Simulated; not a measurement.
Given:

ZrSe2:
```yaml
crystal:
  lattice:
    - [3.81031, 0.00000, 0.00000]
    - [-1.90515, 3.29983, 0.00000]
    - [0.00000, 0.00000, 6.41407]
  atoms:
    - { symbol: Zr, position: [0.00000, 0.00000, 0.00000] }
    - { symbol: Se, position: [0.66667, 0.33333, 0.75661] }
    - { symbol: Se, position: [0.33333, 0.66667, 0.24339] }
```

This is the r²SCAN-relaxed structure.

### Question
All from r²SCAN in a plane-wave PAW code, unless another level is named. Give the smallest direct gap on the standard path.

### Answer
1.43 eV.

### Question
Next, the formation energy from the elements (no fitted shifts)?

### Answer
-1.58 eV/atom.

### Question
Predict the valence-band maximum.

### Answer
at Γ.

### Question
Next, the conduction-band minimum?

### Answer
at L (3 equivalent valleys).

Space group P-3m1 (CdI2 type). The r²SCAN relaxation kept the symmetry of its start. No spin polarisation was allowed. A crystal of weakly bound layers computed without a dispersion correction: the cell and the soft elastic constants depend strongly on that. The references are the lowest solids computed at this level, not always the standard phases. Spin–orbit coupling is left out wherever it is not named.

Potentials: the earlier of the program's two PAW sets.
